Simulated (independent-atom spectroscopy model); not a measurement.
Simulated: angle-resolved photoelectron peak ratio of a uniform film on a substrate, with effective attenuation lengths from TPP-2M inelastic mean free paths (nominal band gaps) corrected for elastic scattering by the single-scattering albedo, Dirac-Hartree-Slater cross sections, magic-angle geometry in the dipole approximation. Angles are from the surface normal. Film SrTiO₃ (4.55 g/cm³) on Si (2.33 g/cm³), photon energy 9251.7 eV, peaks Ti 1s (film) and Si 1s (substrate).

Attenuation lengths: 6.11 nm for the film peak in the film, 9.88 nm for the substrate peak in the film and 12.1 nm in the substrate.

Q: The model is R = R∞·[1 − exp(−d/(L_f cos θ))]/exp(−d/(L_s cos θ)), with L_f and L_s the lengths of the film and substrate peaks in the film, and R∞ = 0.8144 the ratio of the two bulk signals. How thick is the film?

| emission angle (°) | film/substrate ratio |
| --- | --- |
| 0 | 0.0878 |
| 10 | 0.0891 |
| 20 | 0.0935 |
| 30 | 0.102 |
| 40 | 0.115 |
| 45 | 0.125 |
| 50 | 0.138 |
| 55 | 0.155 |

A: d = 0.65 nm. At normal emission 1 − exp(−d/L_f) = 0.101 and exp(−d/L_s) = 0.936, which gives R ≈ 0.0878.
